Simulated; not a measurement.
Layers for a solidly mounted resonator

A short materials screen. An acoustic mirror alternates quarter-wave layers of high and low impedance; the larger the ratio, the fewer layers.

The yardstick is AlN. Each row is paired with the reference. Frequency 6 GHz, 2 pairs, polycrystalline averages.

**Data**

Where the numbers come from: density: r²SCAN, relaxed cell; longitudinal speed: r²SCAN, elastic tensor, Hill average.

Model: Z = ρ v_l; layer = v_l/4f; ratio = larger Z over smaller Z; isolation ≈ 20 × 2 × log₁₀(ratio), up to a constant set by the substrate.

```tsv
crystal	density (g/cm³)	v_l (km/s)	impedance (MRayl)	quarter wave (nm)	impedance ratio	isolation (dB)
NaI (rock salt)	3.69	2.88	10.63	120	3.350	21
CsI (CsCl type)	4.40	2.24	9.86	93.3	3.612	22
SrTe (rock salt)	4.74	3.70	17.54	154	2.030	12
AlN (wurtzite), reference	3.27	10.89	35.61	454	1.000	0
MnSi (P2₁3)	5.83	7.39	43.08	308	1.210	3
```

Runs started from generated or typed cells of the structure named: AlN. Magnetic states: MnSi ferromagnetic, the lowest of the collinear orders tried. Functionals of the SCAN family are commonly reported to give itinerant 3d magnets too large moments and volumes. Spin–orbit coupling is left out unless named.

**Worked example**

The steps for MnSi:

Z = 5.83 × 7.39 = 43.08 MRayl; quarter wave: 7.39 km/s/(4 × 6 GHz) = 308 nm; impedance ratio: larger of 43.08/35.61 and its inverse = 1.210; isolation: 20 × 2 × log₁₀(1.210) = 3 dB.

For AlN, step by step:

1. Z = 3.27 × 10.89 = 35.61 MRayl
2. quarter wave: 10.89 km/s/(4 × 6 GHz) = 454 nm

**Result**

Ranking by impedance ratio, highest first: CsI (3.612 ± 0.11), NaI (3.350 ± 0.11), SrTe (2.030 ± 0.064), MnSi (1.210 ± 0.038). The ± follows from allowances picked for this note (density 1 %, longitudinal speed 3 %), carried to first order and added in quadrature, each row's own inputs moving alone; ≈ joins neighbours closer than their two ± added in quadrature.

**Caveats**

Sputtered films are textured or amorphous and softer than these crystals; shear waves need a mirror of their own. Where several phases of a formula are at hand, those over 0.1 eV/atom above the lowest were not drawn (by r²SCAN where it compared them, else by the largest value; a layered or molecular lowest phase counts only with a dispersion term); other phases could lie lower still. Rows are a sample by related chemistry or structure, familiar materials first, kept where one row at least reaches a ratio of 2.5. Limits of the draw: impedance over 8 MRayl; for moduli and speeds, an anisotropy index under 2.5, no layered crystals; no unfamiliar magnets, and cubic perovskites only if shown or known to be stable. As a rule kept out of such tables: 4f compounds, open-shell compounds run without a Hubbard term, cells found unstable in the tests at hand, cells close to a higher symmetry, and runs set to a pressure or over 12 % in volume from the crystal's fullest run.
